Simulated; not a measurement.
V₂GeC in space group P6_3/mmc (No. 194; V on 4f, Ge on 2d, C on 2a) at seven volumes, r²SCAN in a plane-wave PAW code, shape and atoms relaxed at each. One row is withheld.

```csv
V (Å³/atom),P (GPa)
10.675,23.19
11.027,14.13
11.379,6.45
11.731,0.02
12.083,-5.20
12.435,-9.70
12.787,?
```

Question: Fit the shown pressures and predict the withheld one.

Answer: P = (3/2)B₀(x^(7/2) − x^(5/2))[1 + (3/4)(B′ − 4)(x − 1)] with x = (V₀/V)^(2/3). Least squares on the six rows gives V₀ = 11.736 Å³/atom, B₀ = 193 GPa, B′ = 4.97. At V = 12.787, x = 0.9444 and P = -13.38 GPa. The run itself gave -13.50 GPa.

The first step of the workflow began from a Materials Project structure, measured or hypothetical; the Crystallography Open Database copy checked does not list it. Whether it is the stable phase at ambient conditions was not checked. The r²SCAN relaxation kept the symmetry of its start; of distortions, only those at the zone centre were tested. The run is not spin-polarised.

Potentials: the later of the program's two PAW sets.
